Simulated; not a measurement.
W3N:
```cif
data_NW3
_chemical_formula_sum 'N1 W3'
_space_group_name_H-M_alt 'P 1'
_space_group_IT_number 1
_cell_length_a 4.29146
_cell_length_b 4.29146
_cell_length_c 4.29146
_cell_angle_alpha 60.000
_cell_angle_beta 60.000
_cell_angle_gamma 60.000
loop_
_space_group_symop_operation_xyz
  'x, y, z'
loop_
_atom_site_label
_atom_site_type_symbol
_atom_site_fract_x
_atom_site_fract_y
_atom_site_fract_z
_atom_site_occupancy
N1 N 0.00000 0.00000 0.00000 1
W1 W 0.50000 0.50000 0.50000 1
W2 W 0.25000 0.25000 0.25000 1
W3 W 0.75000 0.75000 0.75000 1
```

This is the PBEsol-relaxed structure.

All from PBEsol in a plane-wave PAW code, unless another level is named. Predict the bulk modulus (Birch–Murnaghan fit).

261 GPa.

Give the elastic constants (relaxed ions, GPa).

C11 = 218, C12 = 282, C44 = -113.

Predict the highest zone-centre frequency.

150 cm⁻¹.

Space group Fm-3m. The cell is a constructed one: a structure type filled with these elements; neither database checked (COD, Materials Project) lists it. Its standing as an ambient phase is unchecked. The PBEsol relaxation kept the symmetry of its start. At this level the phase is dynamically unstable (imaginary phonons). No spin polarisation was allowed. With an odd number of electrons in the cell and no spin polarisation, the count alone makes it a metal. As this level gives no gap, shear constants depend on the k-mesh and smearing (Fermi–Dirac, 0.1 eV here). As this level gives no gap, phonon frequencies hold no LO–TO term and depend on the k-mesh and smearing (Fermi–Dirac, 0.1 eV here). Scalar-relativistic: spin–orbit coupling is off unless named, which matters more the heavier the elements.

Potentials: the earlier of the program's two PAW sets. The files were generated under PBE; for other functionals the program regenerates the frozen cores, and for LDA and PBEsol the local potential too.
